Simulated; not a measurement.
Input and command of a plane-wave DFT calculation:

```yaml
crystal:
  lattice:
    - [3.4071256646, 0.0, 0.0]
    - [0.0, 3.4071256646, 0.0]
    - [0.0, 0.0, 7.2618619757]
  atoms:
    - { symbol: Zr, position: [0.0, 0.5, 0.3124467611] }
    - { symbol: Zr, position: [0.5, 0.0, 0.6875532389] }
    - { symbol: Ge, position: [0.0, 0.0, 0.0] }
    - { symbol: Ge, position: [0.5, 0.5, 0.0] }
    - { symbol: O, position: [0.0, 0.5, 0.6077079619] }
    - { symbol: O, position: [0.5, 0.0, 0.3922920381] }
basis:
  ecutwfc: 500
kpoints:
  mp_grid: { grid: [10, 10, 6] }
hamiltonian:
  xc: r2scan
scf:
  occupations: { method: gaussian, width: 0.01 }
output:
  forces: true
  stress: true
  eigenvalues: true
relax:
  adjacent_minimum: "off"
  f_tol: 0.01
  max_steps: 60
  cell: { stress_tol: 0.1 }
```

```bash
dft run input.yaml --threads 1 --pin off --max-ram 2560MiB --backend cpu --events-out ev --progress --plain --runs-dir out
```

Processor: Arm Neoverse V1, 1 thread, on a host shared with other jobs.

Q: How long does it run, and how much memory does it take?

A: About 3.8 min on 1 thread of Arm Neoverse V1 (shared host), peak memory 0.7 GiB. It solves 39 bands at 84 k points (the mesh reduced by symmetry) with about 2123 plane waves (on the last cell), in 38 SCF iterations over 6 ionic steps.
